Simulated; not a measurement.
SnF$_{4}$:
```yaml
crystal:
  lattice:
    - [-2.08037, 2.08037, 4.38942]
    - [2.08037, -2.08037, 4.38942]
    - [2.08037, 2.08037, -4.38942]
  atoms:
    - { symbol: Sn, position: [0.00000, 0.00000, 0.00000] }
    - { symbol: F, position: [0.21629, 0.21629, 0.00000] }
    - { symbol: F, position: [0.78371, 0.78371, 0.00000] }
    - { symbol: F, position: [0.50000, 0.00000, 0.50000] }
    - { symbol: F, position: [0.00000, 0.50000, 0.50000] }
```

This is the PBE-relaxed structure.

Question: All from PBE in a plane-wave PAW code, unless another level is named. Give the electron effective mass.

Answer: 0.61, 0.61, 0.84 mₑ (principal values).

Question: What about the band gap?

Answer: 3.25 eV (indirect).

Question: And the weight of the valence-edge state by species (Voronoi cells)?

Answer: F 99 %.

Question: Predict the valence-band maximum.

Answer: at X.

Question: What about the weight of the conduction-edge state by species (Voronoi cells)?

Answer: F 67 %, Sn 33 %.

Question: Predict the conduction-band minimum.

Answer: at Γ.

Space group I4/mmm. The workflow started from an entry of the Crystallography Open Database (COD). Whether it is the stable phase at ambient conditions was not checked. The PBE relaxation kept the symmetry of its start; its stability against distortions is not shown here. The volume lies over 15 % above that of the usual cell of this phase: another minimum, or an error of the functional. A crystal of weakly bound layers computed without a dispersion correction: the cell and the soft elastic constants depend strongly on that. Scalar-relativistic: spin–orbit coupling is off unless named, which matters more the heavier the elements.

Potentials: the later of the program's two PAW sets.
